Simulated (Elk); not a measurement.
Core holes on Ti in Ti2Cd

```
Ti Cd
1.0
    -1.43250    1.43250    6.71000
     1.43250   -1.43250    6.71000
     2.86500    2.86500  -13.42000
Ti Cd
4 2
Direct
  0.32400 0.32400 0.00000
  0.32400 0.32400 0.50000
  0.67600 0.67600 0.00000
  0.67600 0.67600 0.50000
  0.00000 0.00000 0.00000
  0.00000 0.00000 0.50000
```

The cell is entry 1525205 of the Crystallography Open Database, unrelaxed.

Level of theory: DFT with PBE, scalar-relativistic, in Elk 11.2.3 (with local patches); a Γ-centred 9×9×9 k mesh, Fermi–Dirac smearing of 0.082 eV, R·Kmax = 7, lmax = 8, sphere radii Ti 2.37, Cd 2.57 bohr, no spin polarisation. all-electron APW+lo with Dirac cores.

Elk's basis wasn't converged run by run.

Part or all of an electron is taken from a core state of atom 1 (Ti) and put into the lowest empty bands, so the cell stays neutral. The hole repeats at 4.1 Å and is shared by both spins, which makes its energy higher than that of a spin-polarised hole, most of all for deep s shells.

| hole | ground-state level below the Fermi level (eV) | ΔE per electron (eV) | level below the new Fermi level (eV) | valence charge drawn into the sphere (e) |
| --- | --- | --- | --- | --- |
| 0.50 in 2p3/2 | 436.53 | 445.10 | 453.64 | ? |
| 1.00 in 2p3/2 | 436.53 | 453.54 | 470.29 | ? |

Task: Give the missing entry: row "0.50 in 2p3/2", column "valence charge drawn into the sphere (e)".

Result: 0.598.

Task: Give the missing entry: row "1.00 in 2p3/2", column "valence charge drawn into the sphere (e)".

Result: 1.208.

Task: Which two entries should agree by Slater's transition-state argument, and do they?

Result: The level at half a hole and the energy of the whole hole: 453.64 against 453.54 eV, a difference of 0.10 eV. The whole hole costs 17.0 eV more than the depth of the ground-state level.

Task: Replace the atom by V (the equivalent core). How alike is the screening?

Result: The sphere gains 1.119 e over the ground state, against 1.208 e of valence charge with the whole hole.

The d density of states in the atom's sphere (states/eV, from each run's Fermi level), which dipole absorption from the hole's shell reaches:

```tsv
E (eV)	ground state	whole hole	Z+1
-1.0	1.101	1.824	1.716
-0.5	0.894	1.207	1.126
0.0	0.697	1.482	1.395
0.5	1.131	2.321	2.184
1.0	1.676	2.532	2.552
1.5	1.977	1.319	1.398
2.0	1.400	0.902	0.924
2.5	1.257	1.184	1.205
3.0	1.862	0.927	1.051
3.5	1.176	0.436	0.489
4.0	0.686	0.254	0.282
4.5	0.396	0.159	0.175
5.0	0.238	0.110	0.120
5.5	0.175	0.107	0.115
6.0	0.174	0.121	0.127
6.5	0.188	0.125	0.132
7.0	0.181	0.117	0.121
7.5	0.150	0.099	0.098
8.0	0.126	0.113	0.118
8.5	0.180	0.135	0.143
9.0	0.173	0.122	0.130
9.5	0.151	0.108	0.115
```

Run times: 4 timed runs behind this (inputs of 6 atoms) took 2.6 to 10 min of wall time each, on 2 threads of Arm Neoverse V2. Launch command: `OMP_NUM_THREADS=2 elk`. The hosts were shared with other jobs.
